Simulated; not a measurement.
Sr2ZrTiO6:
Space group P4/mmm (No. 123); a = 4.0310 Å, b = 4.0310 Å, c = 7.9949 Å, α = 90.00°, β = 90.00°, γ = 90.00°

```json
[
 {"atom": "Sr", "site": "2g", "symmetry": "4mm", "x": "0.0000", "y": "0.0000", "z": "0.2358"},
 {"atom": "O", "site": "2h", "symmetry": "4mm", "x": "0.5000", "y": "0.5000", "z": "0.2383"},
 {"atom": "Ti", "site": "1c", "symmetry": "4/mmm", "x": "0.5000", "y": "0.5000", "z": "0.0000"},
 {"atom": "O", "site": "2f", "symmetry": "mmm.", "x": "0.0000", "y": "0.5000", "z": "0.0000"},
 {"atom": "Zr", "site": "1d", "symmetry": "4/mmm", "x": "0.5000", "y": "0.5000", "z": "0.5000"},
 {"atom": "O", "site": "2e", "symmetry": "mmm.", "x": "0.0000", "y": "0.5000", "z": "0.5000"}
]
```

Relaxed with PBEsol. Plane-wave PAW PBEsol gives a gap of 1.84 eV.

Question: What gap does HSE06 give on the same cell (PAW)?

Answer: 3.35 eV, 1.51 eV more. The hybrid was solved on a coarser mesh and at special points; its gap is the smallest among all of these.

| k | v1 PBEsol | c1 PBEsol | v1 HSE06 | c1 HSE06 |
|---|---|---|---|---|
| Γ | -0.25 | 1.84 | -0.36 | 3.35 |
| Z | -0.31 | 1.85 | -0.46 | 3.35 |
| M | 0.00 | 3.93 | [?] | [?] |
| A | -0.01 | 3.92 | [?] | [?] |
| R | -0.42 | 3.12 | [?] | [?] |
| X | -0.09 | 2.60 | [?] | [?] |

Question: Top valence (v1) and lowest conduction level (c1) in eV from each method's valence maximum (which need not be a listed point): supply the withheld HSE06 values.

Answer: 
- X, v1 HSE06: -0.10
- X, c1 HSE06: 4.14
- R, v1 HSE06: -0.46
- R, c1 HSE06: 4.68
- M, v1 HSE06: 0.00
- M, c1 HSE06: 5.58
- A, v1 HSE06: -0.01
- A, c1 HSE06: 5.57

Cost on shared cores: the PBEsol run (SCF on a 7×7×4 mesh, then bands and DOS) around 100 core-seconds (rough), the HSE06 run (SCF on 4×4×2, then a few points) about 3 core-minutes (a rough figure); the tasks are unlike.

The start of the workflow was typed in or built on a structure type; neither database checked (COD, Materials Project) lists it. Whether it is the stable phase at ambient conditions was not checked. Symmetry was held in the PBEsol relaxation. At this level the phase is dynamically unstable (imaginary phonons). The workflow began spin-polarised and lost its moments. Scalar-relativistic: spin–orbit coupling is off unless named, which matters more the heavier the elements.

Potentials: the earlier of the program's two PAW sets. The files were generated under PBE; for other functionals the program regenerates the frozen cores, and for LDA and PBEsol the local potential too.
